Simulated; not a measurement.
SrTiO3:
```
SrTiO3
1.0
   -2.74391     2.74391     3.90462
    2.74391    -2.74391     3.90462
    2.74391     2.74391    -3.90462
Sr Ti O
2 2 6
Direct
  0.75000   0.25000   0.50000
  0.25000   0.75000   0.50000
  0.00000   0.00000   0.00000
  0.50000   0.50000   0.00000
  0.77464   0.27464   0.04929
  0.22536   0.72536   0.95071
  0.27464   0.22536   0.50000
  0.72536   0.77464   0.50000
  0.75000   0.75000   0.00000
  0.25000   0.25000   0.00000
```

Relaxed with PBEsol. Special points in fractions of this cell's reciprocal vectors: Γ (0.000, 0.000, 0.000); X (0.000, 0.000, 0.500); P (0.250, 0.250, 0.250); N (0.000, 0.500, 0.000); M (0.500, 0.500, -0.500); S (0.373, 0.627, -0.373); S0 (-0.373, 0.373, 0.373); R (-0.247, 0.247, 0.500); G (0.500, 0.500, -0.247).

**Question.** List the band energies nearest the valence-band maximum at these points for PBEsol in a plane-wave PAW code.

**Answer.** In eV from the valence-band maximum; about four levels below and three above (degenerate sets whole), none deeper than 8.9 eV; points with the same levels are listed once.

```
k                                below                above
-  -----------------------------------  -------------------
Γ  -0.26 -0.26 -0.26 -0.15 -0.01 -0.01       1.97 1.97 1.99
X              -1.39 -0.66 -0.65 -0.04       2.11 3.83 3.85
P              -1.24 -1.24 -0.60 -0.60  3.08 3.08 3.86 3.86
N              -0.74 -0.74 -0.58 -0.58  3.46 3.46 3.50 3.50
M        -1.46 -1.46 -0.60 -0.60 -0.07       2.15 3.79 3.79
S              -1.34 -1.18 -0.88 -0.25       2.71 3.59 3.65
R              -1.25 -1.22 -0.57 -0.56       3.06 3.13 3.83
```

Space group I4/mcm. The workflow started from a Materials Project entry (that database holds measured and hypothetical structures alike); the Crystallography Open Database files this formula in space group No. 140, but the cells were not matched. It is not the phase usual at ambient conditions (space group No. 221). The PBEsol relaxation kept the symmetry of its start. At this level the phase is dynamically unstable (imaginary phonons). No spin polarisation was allowed. Scalar-relativistic: spin–orbit coupling is off unless named, which matters more the heavier the elements.

Potentials: the earlier of the program's two PAW sets. The files were generated under PBE; for other functionals the program regenerates the frozen cores, and for LDA and PBEsol the local potential too.
